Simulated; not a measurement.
Input file for the program:

Input:
```yaml
crystal:
  lattice:
    - [5.4669308455, 0.0, 0.0]
    - [-2.7334654227, 4.7345009929, 0.0]
    - [0.0, 0.0, 4.3300308186]
  atoms:
    - { symbol: Tc, position: [0.1647092744, 0.3294185488, 0.25] }
    - { symbol: Tc, position: [0.8352907256, 0.6705814512, 0.75] }
    - { symbol: Tc, position: [0.8352907256, 0.1647092744, 0.75] }
    - { symbol: Tc, position: [0.1647092744, 0.8352907256, 0.25] }
    - { symbol: Tc, position: [0.6705814512, 0.8352907256, 0.25] }
    - { symbol: Tc, position: [0.3294185488, 0.1647092744, 0.75] }
    - { symbol: Ru, position: [0.3333333333, 0.6666666667, 0.75] }
    - { symbol: Ru, position: [0.6666666667, 0.3333333333, 0.25] }
kpoints:
  mp_grid: { grid: [9, 9, 10] }
  band_path:
    path:
      - [[0.0, 0.0, 0.0], [0.5, 0.0, 0.0], [0.3333333333, 0.3333333333, 0.0], [0.0, 0.0, 0.0], [0.0, 0.0, 0.5], [0.5, 0.0, 0.5], [0.3333333333, 0.3333333333, 0.5], [0.0, 0.0, 0.5]]  # Γ-M-K-Γ-A-L-H-A
      - [[0.5, 0.0, 0.5], [0.5, 0.0, 0.0]]  # L-M
      - [[0.3333333333, 0.3333333333, 0.5], [0.3333333333, 0.3333333333, 0.0]]  # H-K
    npoints: 12
hamiltonian:
  xc: r2scan
  pseudopotentials: { kind: paw }
scf:
  n_extra_bands: 16
  convergence: { dr2_threshold: 0.0000000001 }
  occupations: { method: gaussian, width: 0.1 }
checkpoint: { write: metal.run }
output:
  forces: true
  stress: true
  eigenvalues: true
  cutoff_correction: 700 eV
  dos:
    e_range: [-15.0, 12.0]
    de: 0.05
    nscf_kmesh: { grid: [13, 13, 14] }
    projected: { site_lists: { cell: [Ru, Tc] } }
```

Output (shortened):

```
Pseudopotential: Tc, paw, valence charge 15
Pseudopotential: Ru, paw, valence charge 16
Functional definition: r2SCAN
Crystal: 8 atoms, lattice volume = 112.075 Å³
Basis set: ecut = 500 eV, 2847 PW (Γ), exchange–correlation on 160×160×128 points (64 copies of the dense FFT grid, shifted against one another)
Bands: 77, of which v1, the nominal top of the filled ones, is band 61 counted from 1 (60 counted from 0)
Symmetry: 24 space group operations
Space group: P63/mmc (ITA 194), of the structure as read, at distance tolerance 4.8e-5 Å
k-points: 72 of 810
SCF iter   1: F=—  HF=-44254.258627 eV  |F-HF|=—  |Δ(HF+E_count)|=         —  Δρ=2.49e-1  dr2=1.50e2  dr2_τ=7.44e0  ethr=3.10e-3  ⟨swp⟩=5.3  Hψ=17280  notcnv=0  defer=8
preconditioner: auto → Kerker (q_TF=auto, 2.767 Å⁻¹)
SCF iter   2: F=—  HF=-44242.753766 eV  |F-HF|=—  |Δ(HF+E_count)|=    1.15e1  Δρ=1.53e-1  dr2=4.22e1  dr2_τ=1.78e1  ethr=3.10e-3  ⟨swp⟩=4.0  Hψ=14003  notcnv=0  defer=499
SCF iter   3: F=—  HF=-44239.581212 eV  |F-HF|=—  |Δ(HF+E_count)|=    3.17e0  Δρ=3.61e-2  dr2=1.48e0  dr2_τ=7.19e-2  ethr=3.10e-3  ⟨swp⟩=3.0  Hψ=10530  notcnv=0  defer=561
SCF iter   4: F=—  HF=-44239.599107 eV  |F-HF|=—  |Δ(HF+E_count)|=   1.79e-2  Δρ=2.29e-2  dr2=1.28e0  dr2_τ=2.34e-1  ethr=1.22e-3  ⟨swp⟩=2.3  Hψ=10056  notcnv=0  defer=594
SCF iter   5: F=—  HF=-44239.471289 eV  |F-HF|=—  |Δ(HF+E_count)|=   1.28e-1  Δρ=7.67e-3  dr2=1.45e-1  dr2_τ=6.66e-3  ethr=1.05e-3  ⟨swp⟩=2.0  Hψ=6110  notcnv=0  defer=588
SCF iter   6: F=—  HF=-44239.456167 eV  |F-HF|=—  |Δ(HF+E_count)|=   1.51e-2  Δρ=3.10e-3  dr2=2.73e-2  dr2_τ=1.64e-3  ethr=1.19e-4  ⟨swp⟩=2.3  Hψ=7174  notcnv=0  defer=584
SCF iter   7: F=—  HF=-44239.453822 eV  |F-HF|=—  |Δ(HF+E_count)|=   2.35e-3  Δρ=4.32e-4  dr2=2.39e-4  dr2_τ=1.47e-5  ethr=2.24e-5  ⟨swp⟩=2.0  Hψ=6136  notcnv=0  defer=584
SCF iter   8: F=—  HF=-44239.453797 eV  |F-HF|=—  |Δ(HF+E_count)|=   2.46e-5  Δρ=1.27e-4  dr2=3.37e-5  dr2_τ=3.95e-6  ethr=1.96e-7  ⟨swp⟩=2.0  Hψ=9388  notcnv=0  defer=578
SCF iter  12: F=-44239.453797 eV  HF=-44239.453797 eV  |F-HF|=2.91e-11  |Δ(HF+E_count)|=  4.37e-11  Δρ=2.05e-7  dr2=5.05e-11  dr2_τ=4.98e-12  ethr=1.00e-12  ⟨swp⟩=11.2  Hψ=25912  notcnv=0
SCF 1 converged in 12 iterations: F = -44239.453797 eV  dr2 = 5.05e-11
NSCF: frozen V_eff on 111 k-points
NSCF: frozen V_eff on 168 k-points
SCF converged after 12 iterations
Free energy (F): -44239.453797 eV
Harris-Foulkes:  -44239.453797 eV  (|F-HF|=2.91e-11)
Internal energy: -44239.420065 eV  (E = F + TS)
E sigma→0 (E₀):  -44239.436931 eV
Entropy (-TS):   -0.033732 eV (-4.217 meV/atom)
Estimated correction to a cutoff of 700 eV: -0.023398 eV
Fermi energy:    22.714878 eV
--- Per-component energies (eV) ---
  E_band       = -492.312562
  E_kinetic    = 4770.624842
  E_local      = -9565.587097  (includes V_loc(G=0)·N_el)
  E_nonlocal   = 2393.680580
  E_hartree    = 2716.826361
  E_xc         = -1776.190585
  E_vxc        = -2528.228477  (∫ρ·V_xc dr)
  E_paw        = -26724.446171  (= ΣΔE_a)
  E_vpaw       = -1169.059324  (= ΣTr[D̂ρ^β])
  E_aug_tail   = 0.000023  (compensation charges beyond the density's cutoff)
  E_vtau       = 172.604280  (kinetic-family band-sum trace: ∫τ·v_τ [+ j·A + Jᵃ·Aᵃ] dr)
  E_ewald      = -16052.244857
  E_core_change = -2.083161  (= ΣΔE_core)
  E_smearing   = -0.033732  (= −TS)
  E_closure    =  0.000000  (closes the sum)
  Σ components = -44239.453797   (vs F -44239.453797, Δ=0.00e0)
  [band-id]    e_kinetic+e_local+e_nonlocal+2·e_hartree+e_vxc+e_vpaw+e_augmentation_tail+e_vtau = -492.312451   (vs E_band -492.312562, Δ=1.11e-4)
--- Forces (eV/Å), atoms counted from 1 ---
  atom   1  Tc     0.00000000    -0.00091407     0.00000000
  atom   2  Tc     0.00000000     0.00091407     0.00000000
  atom   3  Tc     0.00079161    -0.00045704     0.00000000
  atom   4  Tc    -0.00079161     0.00045704     0.00000000
  atom   5  Tc     0.00079161     0.00045704     0.00000000
  atom   6  Tc    -0.00079161    -0.00045704     0.00000000
  atom   7  Ru     0.00000000     0.00000000     0.00000000
  atom   8  Ru     0.00000000     0.00000000     0.00000000
  max |Σ_I F_I| component: 3.85e-18 eV/Å
--- Stress (GPa, compression-positive) ---
       -0.001788       0.000000       0.000000
        0.000000      -0.001788       0.000000
        0.000000       0.000000      -0.002933
  P = ⅓ Tr σ = -0.0022 GPa (-0.022 kbar)
--- Band table (eV; the first three rows and the last of 72) ---
  k-point 0: bands = ["-52.0050", "-52.0017", "-46.1884", "-46.0184", "-46.0184", "-45.9807", "-45.9155", "-45.9155", "-21.3086", "-21.2748", "-21.2748", "-21.2736", "-21.2418", "-21.2418", "-18.0074", "-17.8986", "-17.7323", "-17.5620", "-17.5620", …
  k-point 1: bands = ["-52.0049", "-52.0017", "-46.1836", "-46.0159", "-46.0159", "-45.9860", "-45.9180", "-45.9180", "-21.3064", "-21.2752", "-21.2752", "-21.2744", "-21.2435", "-21.2435", "-18.0007", "-17.9155", "-17.6981", "-17.6517", "-17.6517", …
  k-point 2: bands = ["-52.0045", "-52.0018", "-46.1693", "-46.0086", "-46.0086", "-46.0013", "-45.9253", "-45.9253", "-21.3006", "-21.2763", "-21.2758", "-21.2758", "-21.2483", "-21.2483", "-17.9832", "-17.9389", "-17.7199", "-17.7199", "-17.6237", …
  k-point 71: bands = ["-52.0026", "-52.0026", "-46.0360", "-46.0360", "-46.0191", "-46.0191", "-45.9668", "-45.9668", "-21.2823", "-21.2823", "-21.2444", "-21.2444", "-21.2437", "-21.2437", "-17.7676", "-17.7676", "-17.7071", "-17.7071", "-17.6962", …
```

Cost: very roughly 4 core-minutes on shared cores.

Space group P6_3/mmc. The workflow started from a Materials Project entry (that database holds measured and hypothetical structures alike); the Crystallography Open Database copy checked does not list it. With Tc and Ru taken as one species the structure is very nearly hcp (also P6_3/mmc, with a smaller cell), so it may be an ordered model of a mixed-site phase. Whether it is the stable phase at ambient conditions was not checked. The cell was relaxed with r²SCAN under the symmetry of its start; its stability against distortions is not shown here. No spin polarisation was allowed. Spin–orbit coupling is left out wherever it is not named.

Potentials: the later of the program's two PAW sets.

The program is a plane-wave DFT code.
